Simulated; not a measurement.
A run. Input:

Input:
```yaml
crystal:
  lattice:
    - [3.3803075092, 0.0, 0.0]
    - [-1.6901537546, 2.9274321756, 0.0]
    - [0.0, 0.0, 37.0]
  periodic: [true, true, false]
  atoms:
    - { symbol: S, position: [0.3333333333, 0.6666666667, 0.4264063658] }
    - { symbol: Ta, position: [0.6666666667, 0.3333333333, 0.4692820258] }
    - { symbol: N, position: [0.0, 0.0, 0.5] }
    - { symbol: Ta, position: [0.3333333333, 0.6666666667, 0.5307179742] }
    - { symbol: S, position: [0.6666666667, 0.3333333333, 0.5735936342] }
kpoints:
  mp_grid: { grid: [24, 24, 1] }
basis: { xc_grid: 2 }
hamiltonian:
  xc: pbe
  pseudopotentials: { kind: paw }
scf:
  occupations: { method: gaussian, width: 0.05 }
relax:
  f_tol: 0.005
  max_steps: 150
output:
  eigenvalues: true
  stress: true
  write_potential: true
  volumetric_format: []
```

Output (shortened):

```
WARN output.stress: scf.convergence.dr2_threshold = 2.5e-8 eV (the default of a walk held to its f_tol) is looser than the 5e-10 eV advised for a printed …
Pseudopotential: S, paw, valence charge 6
Pseudopotential: Ta, paw, valence charge 13
Pseudopotential: N, paw, valence charge 5
Functional definition: PBE
Crystal: 5 atoms, lattice volume = 366.138 Å³
Basis set: ecut = 420 eV, 7203 PW (Γ), exchange–correlation on 48×48×500 points (8 copies of the dense FFT grid, shifted against one another)
Bands: 27, of which v1, the nominal top of the filled ones, is band 22 counted from 1 (21 counted from 0)
Symmetry: 12 space group operations
Space group: P-3m1 (ITA 164), of the structure as read, at distance tolerance 7.2e-5 Å
k-points: 61 of 576
SCF iter   1: F=—  HF=-22057.711265 eV  |F-HF|=—  |Δ(HF+E_count)|=         —  Δρ=2.18e-3  dr2=7.14e-2  ethr=1.77e-3  ⟨swp⟩=13.5  Hψ=12849  notcnv=0
preconditioner: auto → LDOS
SCF iter   2: F=—  HF=-22057.716606 eV  |F-HF|=—  |Δ(HF+E_count)|=   5.34e-3  Δρ=1.53e-3  dr2=5.70e-2  ethr=1.66e-4  ⟨swp⟩=4.7  Hψ=4366  notcnv=0  defer=56
SCF iter   3: F=—  HF=-22057.708432 eV  |F-HF|=—  |Δ(HF+E_count)|=   8.17e-3  Δρ=3.19e-4  dr2=9.14e-4  ethr=1.32e-4  ⟨swp⟩=2.8  Hψ=2568  notcnv=0  defer=56
SCF iter   4: F=—  HF=-22057.708546 eV  |F-HF|=—  |Δ(HF+E_count)|=   1.14e-4  Δρ=8.91e-5  dr2=1.95e-5  ethr=2.13e-6  ⟨swp⟩=4.0  Hψ=3916  notcnv=0  defer=56
SCF iter   5: F=—  HF=-22057.708249 eV  |F-HF|=—  |Δ(HF+E_count)|=   2.97e-4  Δρ=2.44e-5  dr2=2.00e-6  ethr=4.54e-8  ⟨swp⟩=3.7  Hψ=4109  notcnv=0  defer=56
iter 6 did not close the SCF: its close was put off until two iterations running show no level that it waits for move by more than its bar …
SCF iter   6: F=-22057.708251 eV  HF=-22057.708251 eV  |F-HF|=8.08e-8  |Δ(HF+E_count)|=   1.12e-6  Δρ=6.70e-6  dr2=1.62e-7  ethr=1.45e-9  ⟨swp⟩=28.5  Hψ=22734  notcnv=0
iter 7 did not close the SCF: its close was put off until two iterations running show no level that it waits for move by more than its bar …
SCF iter   7: F=-22057.708251 eV  HF=-22057.708251 eV  |F-HF|=5.95e-8  |Δ(HF+E_count)|=   9.82e-8  Δρ=1.81e-6  dr2=7.32e-9  ethr=3.76e-10  ⟨swp⟩=13.4  Hψ=17284  notcnv=0
SCF iter   8: F=-22057.708251 eV  HF=-22057.708251 eV  |F-HF|=7.89e-9  |Δ(HF+E_count)|=   5.40e-8  Δρ=5.23e-7  dr2=1.23e-9  ethr=1.70e-11  ⟨swp⟩=12.7  Hψ=15571  notcnv=0
SCF 1 converged in 8 iterations: F = -22057.708251 eV  dr2 = 1.23e-9
relax step   1: F+E_penalty+E_count = -22057.70825075 eV  Δ(F+E_penalty+E_count) = +0.000e0 eV  max|allowed force component| = 4.066e-1 eV/Å  Δτ_max = 0.0000 Å  (8 SCF iters, dr2 threshold 6.25e-7 eV, accepted)
Crystal: 5 atoms, lattice volume = 366.138 Å³
iter 1 solved again at ethr=2.66e-4 eV; its pass at ethr=3.10e-3 eV (dr2=1.14e-1 eV) is discarded
SCF iter   1: F=—  HF=-22057.701077 eV  |F-HF|=—  |Δ(HF+E_count)|=         —  Δρ=4.11e-3  dr2=1.15e-1  ethr=2.66e-4  ⟨swp⟩=3.3  Hψ=8104  notcnv=0  defer=59
preconditioner: auto → LDOS
SCF iter   2: F=—  HF=-22057.702019 eV  |F-HF|=—  |Δ(HF+E_count)|=   9.42e-4  Δρ=2.65e-3  dr2=1.11e-1  ethr=2.66e-4  ⟨swp⟩=5.1  Hψ=3704  notcnv=0  defer=58
SCF iter   3: F=—  HF=-22057.685246 eV  |F-HF|=—  |Δ(HF+E_count)|=   1.68e-2  Δρ=4.44e-4  dr2=2.16e-3  ethr=2.57e-4  ⟨swp⟩=3.4  Hψ=3155  notcnv=0  defer=59
SCF iter   4: F=—  HF=-22057.685056 eV  |F-HF|=—  |Δ(HF+E_count)|=   1.90e-4  Δρ=2.17e-4  dr2=1.63e-4  ethr=5.03e-6  ⟨swp⟩=3.3  Hψ=3228  notcnv=0  defer=59
SCF iter   5: F=-22057.685042 eV  HF=-22057.685043 eV  |F-HF|=7.44e-7  |Δ(HF+E_count)|=   1.38e-5  Δρ=4.90e-5  dr2=7.97e-6  ethr=2.40e-8  ⟨swp⟩=31.2  Hψ=27680  notcnv=0
SCF 2 converged in 5 iterations: F = -22057.685042 eV  dr2 = 7.97e-6
  Residual-converged pass: ⟨swp⟩=1.0  Hψ=1892  notcnv=0  max |occ|·‖R‖ = 7.0e-9 eV (tolerance 1.0e-8 eV)  dr2=7.97e-6  dr2_onsite=2.16e-7  max |Δocc| = 5.4e-11
relax step   2: F+E_penalty+E_count = -22057.68504185 eV  Δ(F+E_penalty+E_count) = +2.321e-2 eV  max|allowed force component| = 4.978e-1 eV/Å  Δτ_max = 0.1092 Å  (5 SCF iters, dr2 threshold 1.03e-5 eV, rejected (line search))
Crystal: 5 atoms, lattice volume = 366.138 Å³
SCF iter   1: F=—  HF=-22057.735733 eV  |F-HF|=—  |Δ(HF+E_count)|=         —  Δρ=2.48e-3  dr2=4.28e-2  ethr=9.30e-4  ⟨swp⟩=5.2  Hψ=4668  notcnv=0  defer=57
preconditioner: auto → LDOS
SCF iter   2: F=—  HF=-22057.734945 eV  |F-HF|=—  |Δ(HF+E_count)|=   7.88e-4  Δρ=1.59e-3  dr2=4.43e-2  ethr=9.95e-5  ⟨swp⟩=5.0  Hψ=4665  notcnv=0  defer=56
SCF iter   3: F=—  HF=-22057.728911 eV  |F-HF|=—  |Δ(HF+E_count)|=   6.03e-3  Δρ=2.83e-4  dr2=7.16e-4  ethr=9.95e-5  ⟨swp⟩=2.5  Hψ=2554  notcnv=0  defer=56
SCF iter   4: F=—  HF=-22057.728964 eV  |F-HF|=—  |Δ(HF+E_count)|=   5.24e-5  Δρ=1.62e-4  dr2=9.88e-5  ethr=1.66e-6  ⟨swp⟩=3.6  Hψ=3574  notcnv=0  defer=56
SCF iter   5: F=—  HF=-22057.728717 eV  |F-HF|=—  |Δ(HF+E_count)|=   2.46e-4  Δρ=2.64e-5  dr2=2.32e-6  ethr=2.30e-7  ⟨swp⟩=3.1  Hψ=3228  notcnv=0  defer=56
iter 6 did not close the SCF: its close was put off until two iterations running show no level that it waits for move by more than its bar …
SCF iter   6: F=-22057.728720 eV  HF=-22057.728719 eV  |F-HF|=6.09e-7  |Δ(HF+E_count)|=   2.19e-6  Δρ=6.06e-6  dr2=9.35e-8  ethr=2.33e-10  ⟨swp⟩=27.1  Hψ=24057  notcnv=0
iter 7 did not close the SCF: its close was put off until two iterations running show no level that it waits for move by more than its bar …
SCF iter   7: F=-22057.728720 eV  HF=-22057.728720 eV  |F-HF|=6.83e-8  |Δ(HF+E_count)|=   5.75e-7  Δρ=1.20e-6  dr2=3.08e-9  ethr=2.17e-10  ⟨swp⟩=13.2  Hψ=17255  notcnv=0
SCF iter   8: F=-22057.728720 eV  HF=-22057.728720 eV  |F-HF|=9.41e-9  |Δ(HF+E_count)|=   5.94e-8  Δρ=4.34e-7  dr2=5.80e-10  ethr=7.16e-12  ⟨swp⟩=11.8  Hψ=15251  notcnv=0
SCF 3 converged in 8 iterations: F = -22057.728720 eV  dr2 = 5.80e-10
relax step   3: F+E_penalty+E_count = -22057.72872001 eV  Δ(F+E_penalty+E_count) = -2.047e-2 eV  max|allowed force component| = 1.412e-2 eV/Å  Δτ_max = 0.0461 Å  (8 SCF iters, accepted)
Crystal: 5 atoms, lattice volume = 366.138 Å³
SCF iter   1: F=—  HF=-22057.728767 eV  |F-HF|=—  |Δ(HF+E_count)|=         —  Δρ=1.24e-5  dr2=3.29e-7  ethr=2.22e-8  ⟨swp⟩=3.0  Hψ=3745  notcnv=0
preconditioner: auto → LDOS
SCF iter   2: F=—  HF=-22057.728726 eV  |F-HF|=—  |Δ(HF+E_count)|=   4.10e-5  Δρ=4.62e-6  dr2=1.00e-7  ethr=7.64e-10  ⟨swp⟩=3.8  Hψ=4370  notcnv=0
SCF iter   3: F=-22057.728726 eV  HF=-22057.728726 eV  |F-HF|=6.34e-9  |Δ(HF+E_count)|=   1.85e-8  Δρ=1.48e-6  dr2=1.12e-8  ethr=5.81e-11  ⟨swp⟩=16.9  Hψ=19792  notcnv=0
SCF 4 converged in 3 iterations: F = -22057.728726 eV  dr2 = 1.12e-8
relax step   4: F+E_penalty+E_count = -22057.72872647 eV  Δ(F+E_penalty+E_count) = -6.461e-6 eV  max|allowed force component| = 4.246e-3 eV/Å  Δτ_max = 0.0003 Å  (3 SCF iters, accepted)
WARN: The output density's exchange-correlation potential varies sharply where the density is thin …
the relaxation is at rest under the 12 symmetry operations that the run kept from its start: a minimum is not shown …
SCF converged after 3 iterations
Stability not checked: this state was not tested for a lower state beside it, because too few of the mixer's solves of this state at the end of the SCF gave a …
Free energy (F): -22057.728726 eV
Harris-Foulkes:  -22057.728726 eV  (|F-HF|=6.34e-9)
Internal energy: -22057.726806 eV  (E = F + TS)
E sigma→0 (E₀):  -22057.727766 eV
Entropy (-TS):   -0.001921 eV (-0.384 meV/atom)
Fermi energy:    -5.214524 eV
--- Per-component energies (eV) ---
  E_band       = -1101.083626
  E_kinetic    = 1074.774766
  E_local      = -124370.772187  (includes V_loc(G=0)·N_el)
  E_nonlocal   = 130.456177
  E_hartree    = 61489.512000
  E_xc         = -691.658207
  E_vxc        = -659.973362  (∫ρ·V_xc dr)
  E_paw        = -18120.629235  (= ΣΔE_a)
  E_vpaw       = -254.581202  (= ΣTr[D̂ρ^β])
  E_aug_tail   = 0.000335  (compensation charges beyond the density's cutoff)
  E_ewald      = 58430.589547
  E_smearing   = -0.001921  (= −TS)
  E_closure    =  0.000000  (closes the sum)
  Σ components = -22057.728726   (vs F -22057.728726, Δ=0.00e0)
  [band-id]    e_kinetic+e_local+e_nonlocal+2·e_hartree+e_vxc+e_vpaw+e_augmentation_tail = -1101.071474   (vs E_band -1101.083626, Δ=1.22e-2)
--- Forces (eV/Å), atoms counted from 1 ---
  atom   1  S      0.00000000     0.00000000     0.00202012
  atom   2  Ta     0.00000000     0.00000000    -0.00424594
  atom   3  N      0.00000000     0.00000000     0.00000000
  atom   4  Ta     0.00000000     0.00000000     0.00424594
  atom   5  S      0.00000000     0.00000000    -0.00202012
  max |Σ_I F_I| component: 4.63e-18 eV/Å
--- 2D stress c σ (N/m, compression-positive) ---
       -4.753904       0.000000       0.000000
        0.000000      -4.753904       0.000000
        0.000000       0.000000       0.000000
  P = ½ c Tr σ = -4.7539 N/m
--- Band table (eV; the first three rows and the last of 61) ---
  k-point 0: bands = ["-74.2964", "-74.2460", "-41.0443", "-40.7580", "-40.7580", "-40.6496", "-40.6496", "-40.5450", "-22.1675", "-19.1190", "-18.6784", "-12.9449", "-11.8498", "-11.8498", "-9.6374", "-7.9140", "-7.9140", "-7.8007", "-6.6891", "-6.6891", …
  k-point 1: bands = ["-74.2960", "-74.2460", "-41.0431", "-40.7651", "-40.7602", "-40.6529", "-40.6496", "-40.5437", "-22.1496", "-19.1024", "-18.6791", "-12.9150", "-11.8812", "-11.8378", "-9.5740", "-8.2326", "-7.9071", "-7.5635", "-6.9737", "-6.9110", …
  k-point 2: bands = ["-74.2949", "-74.2460", "-41.0399", "-40.7849", "-40.7663", "-40.6625", "-40.6499", "-40.5407", "-22.0977", "-19.0535", "-18.6796", "-12.8269", "-11.9603", "-11.8034", "-9.4056", "-8.6382", "-7.8937", "-7.4891", "-7.3478", "-7.1895", …
  k-point 60: bands = ["-74.2582", "-74.2582", "-41.0352", "-41.0085", "-41.0085", "-40.7714", "-40.6175", "-40.6175", "-21.3138", "-17.8814", "-17.8814", "-12.3592", "-12.3592", "-11.1314", "-10.5097", "-9.8124", "-9.2671", "-9.2671", "-8.9273", "-8.9273", …
--- Relaxed structure (4 steps of the walk, 3 accepted, 0 SCFs on fresh bases) ---
  F+E_penalty+E_count = -22057.72872647 eV   max|allowed force component| = 4.246e-3 eV/Å
  cell:  # Å, volume = 366.1380 Å³
    - [3.380307509217032, 0.0, 0.0]
    - [-1.690153754608516, 2.92743217558525, 0.0]
    - [0.0, 0.0, 37.0]
  atoms:
    - { symbol: S, position: [0.3333333333333333, 0.6666666666666666, 0.42765214150902553] }
    - { symbol: Ta, position: [0.6666666666666666, 0.3333333333333333, 0.46984665858614627] }
    - { symbol: N, position: [0.0, 0.0, 0.5] }
    - { symbol: Ta, position: [0.3333333333333333, 0.6666666666666666, 0.5301533414138538] }
    - { symbol: S, position: [0.6666666666666666, 0.3333333333333333, 0.5723478584909745] }
```

Cost: very roughly 6 core-minutes on shared cores.

This run is a variant of the relaxed cell: strain +2 % along x, +2 % along y, atoms relaxed.

The layer was typed in or built on a layer type; whether it exists free-standing was not checked. The strained cell keeps its size and symmetry.

Potentials: the later of the program's two PAW sets.

The program is a plane-wave DFT code.
